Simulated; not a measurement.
Property card for Re

Re:
```yaml
crystal:
  lattice:
    - [2.75138, 0.00000, 0.00000]
    - [-1.37569, 2.38276, 0.00000]
    - [0.00000, 0.00000, 17.76254]
  atoms:
    - { symbol: Re, position: [0.00000, 0.00000, 0.62501] }
    - { symbol: Re, position: [0.33333, 0.66667, 0.74966] }
    - { symbol: Re, position: [0.00000, 0.00000, 0.87491] }
    - { symbol: Re, position: [0.33333, 0.66667, 0.00000] }
    - { symbol: Re, position: [0.00000, 0.00000, 0.12509] }
    - { symbol: Re, position: [0.33333, 0.66667, 0.25034] }
    - { symbol: Re, position: [0.00000, 0.00000, 0.37499] }
    - { symbol: Re, position: [0.66667, 0.33333, 0.50000] }
```

Space group P-6m2 (No. 187); conventional cell a = b = 2.751 Å, c = 17.763 Å, α = β = 90.00°, γ = 120.00°.

Method: PBEsol in a plane-wave PAW code. Geometry: relaxed at this level of theory. Other levels are named where they apply.

Cell and energy:

```
Item                   Value
---------------  -----------
Volume per atom     14.56 Å³
Density          21.24 g/cm³
```

Electronic structure:

```
Property                                                                    Result
------------------------------------  --------------------------------------------
Electronic character                                             metallic (no gap)
Density of states at the Fermi level  0.71 states/eV per atom (mean over ±0.08 eV)
Gap with spin–orbit coupling                                       none (metallic)
```

Mechanics:

```
Property                             Result
----------------------------------  -------
Bulk modulus (Birch–Murnaghan fit)  391 GPa
Pressure derivative B′                  4.4
```

Phonons:

```
Quantity                                       Result
-----------------------------  ----------------------
Highest zone-centre frequency                179 cm⁻¹
Zone-centre stability          no imaginary mode at Γ
```

The start of the workflow was typed in or built on a structure type; neither database checked (COD, Materials Project) lists it. It is not the phase usual at ambient conditions (space group No. 194). The cell was relaxed with PBEsol under the symmetry of its start. The run is not spin-polarised. As this level gives no gap, phonon frequencies hold no LO–TO term and depend on the k-mesh and smearing (Fermi–Dirac, 0.1 eV here). Axis ratios of metals converge slowly with the k-mesh, so a and c are less sure than the volume. Scalar-relativistic: spin–orbit coupling is off unless named, which matters more the heavier the elements.

Potentials: the earlier of the program's two PAW sets. The files were generated under PBE; for other functionals the program regenerates the frozen cores, and for LDA and PBEsol the local potential too.
